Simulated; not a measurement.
In plane-wave PAW PBE+D3(BJ), Tc in the dhcp (α-La type) structure (P6_3/mmc) relaxes to a = 2.729 Å, c = 8.744 Å. Tc on 2a has 12 nearest neighbours from 2.69 Å (cuboctahedral); Tc on 2c has 12 nearest neighbours from 2.69 Å (anticuboctahedral).

Electronic character: metallic (no gap).

The first step of the workflow began from a Materials Project structure, measured or hypothetical. Its sites differ from those of the usual phase in this space group: another stacking or structure type. The PBE+D3(BJ) relaxation kept the symmetry of its start; whether a distortion lowers the energy is not shown. No spin polarisation was allowed. The pairwise dispersion correction was not fitted to metals. Axis ratios of metals converge slowly with the k-mesh, so a and c are less sure than the volume. Spin–orbit coupling is left out wherever it is not named.

Potentials: the later of the program's two PAW sets.
